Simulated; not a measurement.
## Bi₂Te₂PbS₂, one structure, two calculations

Cell: an entry of the Crystallography Open Database (COD; perhaps a calculated or model structure), its atoms then relaxed with PBE in this cell.

Space group R-3m:H (No. 166); a = 4.2722, c = 80.7301 Å, γ = 120.00°.

| site | Wyckoff | site symmetry | x | y | z |
| --- | --- | --- | --- | --- | --- |
| Bi1 | 6c | 3m | 0.0000 | 0.0000 | 0.9363 |
| Bi3 | 6c | 3m | 0.0000 | 0.0000 | 0.1452 |
| Te5 | 6c | 3m | 0.0000 | 0.0000 | 0.5808 |
| Te7 | 6c | 3m | 0.0000 | 0.0000 | 0.7897 |
| Pb | 6c | 3m | 0.0000 | 0.0000 | 0.6456 |
| S11 | 6c | 3m | 0.0000 | 0.0000 | 0.2913 |
| S13 | 3a | -3m | 0.0000 | 0.0000 | 0.0000 |
| S14 | 3b | -3m | 0.0000 | 0.0000 | 0.5000 |

One atom of each set is listed; the run and its k-mesh use a cell of 14 atoms with edges of 27.02, 27.02, 27.02 Å.

First run. All values are calculated (DFT, PBE, plane waves and PAW, scalar-relativistic, 420 eV cutoff, Γ-centred 8×8×8 k-points, Fermi–Dirac smearing 0.02 eV), not measured.

```
site  V_zz (10²¹ V/m²)     η
 Bi1             -0.97  0.00
 Bi3             -0.74  0.00
 Te5              0.71  0.00
 Te7              1.04  0.00
  Pb              0.86  0.00
 S11            -0.006  0.00
 S13             -0.43  0.00
 S14              0.26  0.00
```

Second run. The same atoms and settings, except that the functional is r2SCAN and the cutoff is 500 eV.

(1) Given the first result, estimate the second.

Results:

(1) 

| site | V_zz | η | change of V_zz |
| --- | --- | --- | --- |
| Bi1 | -0.90 | 0.00 | +0.07 |
| Bi3 | -0.75 | 0.00 | -0.01 |
| Te5 | -0.053 | 0.00 | -0.76 |
| Te7 | 0.26 | 0.00 | -0.78 |
| Pb | 0.82 | 0.00 | -0.04 |
| S11 | -0.076 | 0.00 | -0.07 |
| S13 | -0.45 | 0.00 | -0.02 |
| S14 | 0.14 | 0.00 | -0.12 |

The largest change of V_zz is on Te7, from 1.04 to 0.26. In per cent, |V_zz| changes by -7 to +2 on Bi, -75 on Te, -4 on Pb (all sites that start above 0.5, bar those whose gradient vanishes or changes sign or whose main axis turns by over 40°). V_zz changes sign on Te5 (same axis).

Spin–orbit coupling is left out, which by the program's warning shifts gradients at and beside heavy atoms such as Bi and Pb by some per cent, and by up to a factor of two.
For the first run: With a gap of 0.3 eV on this mesh, small gradients can still move by 0.1 × 10²¹ V/m² or more as the k-mesh gets denser.
For the second run: With a gap of 0.6 eV on this mesh, small gradients can still move by 0.1 × 10²¹ V/m² or more as the k-mesh gets denser.

Cost: two timed runs behind this (inputs of 14 atoms) took 17 min of wall time each, on one thread of Arm Neoverse N1. Launch command: `dft run input.yaml --threads 1 --pin off --max-ram 3072MiB --backend cpu --events-out ev --progress --plain --runs-dir out`. The hosts were shared, so the times are rough. The program was a development build.
